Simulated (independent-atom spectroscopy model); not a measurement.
LiCeMo₂O₈: electron-excited X-ray lines

Material: LiCeMo₂O₈, density 4.793 g/cm³ (from a DFT-relaxed cell). Calculated thin-foil intensities (RBEB ionisation, xraylib yields and rates) for an ideal detector. Only a fixed set of main lines is modelled (Kα, Kβ; from Sc Lℓ, Lη, Lα, Lβ1-4,6,15, Lγ1-3; from Gd Mα and Mβ, which are rough), and Siegbahn partners within 80 eV are merged at their weighted mean. Lines under 0.5 % are left out.

Conditions: 100 keV beam, spectrum up to 20 keV.

```csv
energy (keV),assignment,relative intensity
0.525,"O Kα1,2",100.0
2.016,Mo Lℓ,1.9
2.120,Mo Lη,0.57
2.293,"Mo Lα1,2",50.4
2.395,Mo Lβ1,18.1
2.467,"Mo Lβ3,4",4.0
2.518,"Mo Lβ2,15",1.7
2.623,Mo Lγ1,0.62
2.831,"Mo Lγ2,3",0.63
4.289,Ce Lℓ,0.80
4.838,"Ce Lα1,2",20.5
5.263,Ce Lβ1,9.0
5.276,Ce Lβ4,1.4
5.363,Ce Lβ3,2.1
5.613,"Ce Lβ2,15",3.3
6.054,Ce Lγ1,1.5
6.335,"Ce Lγ2,3",0.80
17.374,Mo Kα2,5.9
17.479,Mo Kα1,11.3
19.601,"Mo Kβ1,3",2.9
```

No peak is listed for Li: its lines are not excited, lie outside the range or fall under the cut.
